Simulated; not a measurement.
Starting cell, MgF2 (rutile):

```yaml
crystal:
  lattice:
    - [4.55548, 0.00000, 0.00000]
    - [0.00000, 4.55548, 0.00000]
    - [0.00000, 0.00000, 6.02402]
  atoms:
    - { symbol: Mg, position: [0.50000, 0.50000, 0.25000] }
    - { symbol: Mg, position: [0.50000, 0.50000, 0.75000] }
    - { symbol: Mg, position: [0.00000, 0.00000, 0.00000] }
    - { symbol: Mg, position: [0.00000, 0.00000, 0.50000] }
    - { symbol: F, position: [0.80298, 0.19702, 0.25000] }
    - { symbol: F, position: [0.80298, 0.19702, 0.75000] }
    - { symbol: F, position: [0.19702, 0.80298, 0.25000] }
    - { symbol: F, position: [0.19702, 0.80298, 0.75000] }
    - { symbol: F, position: [0.30298, 0.30298, 0.00000] }
    - { symbol: F, position: [0.30298, 0.30298, 0.50000] }
    - { symbol: F, position: [0.69702, 0.69702, 0.00000] }
    - { symbol: F, position: [0.69702, 0.69702, 0.50000] }
```

The atoms are displaced by Q × the pattern below (from a DFPT mode at Z = (0.0, 0.0, 0.5), largest move 1; Q in Å), at fixed cell. It is one choice among 2 degenerate patterns. (q is in reciprocal vectors of the primitive cell; the cell shown is doubled to hold the pattern.)

| atom | x | y | z |
|---|---|---|---|
| Mg1 | 0.000 | 0.000 | -0.720 |
| Mg2 | 0.000 | 0.000 | 0.720 |
| Mg3 | 0.000 | 0.000 | 0.097 |
| Mg4 | 0.000 | 0.000 | -0.097 |
| F5 | -0.095 | 0.095 | 0.525 |
| F6 | 0.095 | -0.095 | -0.525 |
| F7 | 0.095 | -0.095 | 0.525 |
| F8 | -0.095 | 0.095 | -0.525 |
| F9 | -0.705 | -0.705 | -0.071 |
| F10 | 0.705 | 0.705 | 0.071 |
| F11 | 0.705 | 0.705 | -0.071 |
| F12 | -0.705 | -0.705 | 0.071 |

The numbers are results of LDA (plane waves to 420 eV, PAW, scalar-relativistic), not measurements. k mesh 7×7×6 (Γ-centred), Fermi-Dirac smearing 0.05 eV. The energy includes the smearing's −TS. MgF2 was relaxed with its symmetry unable to fall. The relaxation of MgF2 began in Pnnm and ended in this group. ΔE is measured from the undisplaced structure.

```json
[
 {"Q (Å)": "-0.2800", "ΔE (meV/cell)": "3784"},
 {"Q (Å)": "-0.2333", "ΔE (meV/cell)": "2533"},
 {"Q (Å)": "-0.1867", "ΔE (meV/cell)": "withheld"},
 {"Q (Å)": "-0.1400", "ΔE (meV/cell)": "865"},
 {"Q (Å)": "-0.0933", "ΔE (meV/cell)": "379"},
 {"Q (Å)": "-0.0467", "ΔE (meV/cell)": "94"},
 {"Q (Å)": "0.0000", "ΔE (meV/cell)": "0"},
 {"Q (Å)": "0.0467", "ΔE (meV/cell)": "94"},
 {"Q (Å)": "0.0933", "ΔE (meV/cell)": "379"},
 {"Q (Å)": "0.1400", "ΔE (meV/cell)": "865"},
 {"Q (Å)": "0.1867", "ΔE (meV/cell)": "withheld"},
 {"Q (Å)": "0.2333", "ΔE (meV/cell)": "2533"},
 {"Q (Å)": "0.2800", "ΔE (meV/cell)": "3784"}
]
```

Fit an even polynomial form (powers 2, 4) to the given rows and predict ΔE at Q = -0.1867.

Least squares on the 11 given rows: ΔE = (42720)·Q² + (70650)·Q⁴, in meV/cell with Q in Å; root-mean-square residual 1.1 meV/cell. At -0.1867 the fit gives 1575 meV/cell; the calculation gives 1574 meV/cell, so the interpolation is off by 1 (+0.1 %). The quadratic term alone would give 1489 meV/cell.

(For displaced atoms, the force is minus the slope of the energy, and its curvature is a force constant, which sets phonon frequencies.)
